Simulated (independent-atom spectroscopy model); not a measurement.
Ion backscattering of CaMn₂Si₄O₁₂

Material: CaMn₂Si₄O₁₂, density 3.371 g/cm³ (from a DFT-relaxed cell). Simulated ion backscattering from a thin film (Rutherford cross sections with L'Ecuyer screening, mean atomic weights, no energy loss or resonances); ideal resolution, and atoms about as light as the ion give no peak.

Conditions: 2 MeV ⁷Li ions, scattering angle 170°.

```
energy (keV)  assignment  relative intensity  kinematic factor  cross section (b/sr)
         309           O                41.8            0.1544                 0.124
         726          Si                57.2            0.3630                 0.510
         991          Ca                31.1            0.4955                  1.11
        1201          Mn               100.0            0.6006                  1.78
```
